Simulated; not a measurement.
# Calculated with an electronic-structure code: BaRe₂, relaxation

Input:

```yaml
crystal:
  lattice:
    - [4.62326559, 0.0, 0.0]
    - [-2.31163279, 4.00386905, 0.0]
    - [0.0, 0.0, 3.96403675]
  atoms:
    - { symbol: Ba, position: [0.0, 0.0, 0.0] }
    - { symbol: Re, position: [0.3333, 0.6667, 0.5] }
    - { symbol: Re, position: [0.6666, 0.3333, 0.5] }
  symmetry: { tolerance: 0.0003 }
kpoints:
  mp_grid: { grid: [5, 5, 5], shift: [0, 0, 0] }
  KSPACING: 60
magnetization:
  spin_polarized: false
scf:
  occupations: { method: tetrahedron }
  max_iter: 100
hamiltonian:
  pseudopotentials: { kind: paw }
  xc: r2scan
basis:
  ecutwfc: 500
output:
  forces: true
  stress: true
  eigenvalues: true
relax:
  max_steps: 40
  cell: {}
```

Run with:

```bash
dft run input.yaml --threads 1 --pin off --max-ram 2560MiB --backend cpu --events-out ev --progress --plain --runs-dir out
```

Origin of the cell: a known structure type with other elements, at an estimated volume, so it need not be a known compound.

Output:

```
Error: YAML parse error: error: line 13 column 3: unknown field `KSPACING`, expected one of mp_grid, list, band_path, initial_grid, further_shifts
  --> <input>:13:3
   |
11 | kpoints:
12 |   mp_grid: { grid: [5, 5, 5], shift: [0, 0, 0] }
13 |   KSPACING: 60
   |   ^ unknown field `KSPACING`, expected one of mp_grid, list, band_path, initial_grid, further_shifts
14 | magnetization:
15 |   spin_polarized: false
   |
```

What is wrong with this input?

It holds a keyword of another program: `kpoints.KSPACING` typed as 60. The input was rejected before any iteration.

The run behind this (3 atoms in its input) lasted 0.01 s of wall time on one thread of Intel Xeon 6975P-C (Granite Rapids). The host was shared, so the time is rough. The program was a development build.
